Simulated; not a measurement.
Zr$_{2}$Si in space group I4/mcm (No. 140; Zr on 8h, Si on 4a), DFT-r²SCAN with PAW potentials, all energies at zero smearing, with the estimated change up to a 700 eV cutoff added, with one set of potentials and settings (totals compare only within such a set). Cell of 6 atoms (4 Zr, 2 Si): -18063.358 eV.

```tsv
element	reference phase	E (eV/atom)
Zr	P6_3/mmc, 2 atoms in the cell	-4195.0547
Si	Fd-3m, 2 atoms in the cell	-639.0665
```

Formation energy per atom, worked out: (-18063.358 − 4×(-4195.0547) − 2×(-639.0665))/6 = -0.834 eV/atom (-80 kJ per mol of atoms), at 0 K, without zero-point energy or fitted corrections.

The first step of the workflow began from a Materials Project structure, measured or hypothetical; the Crystallography Open Database files this formula in space group No. 140, but the cells were not matched. Whether it is the stable phase at ambient conditions was not checked. Symmetry was held in the r²SCAN relaxation; its stability against distortions is not shown here. No spin polarisation was allowed. The references are the lowest solids computed at this level, not always the standard phases.

Potentials: the earlier of the program's two PAW sets.
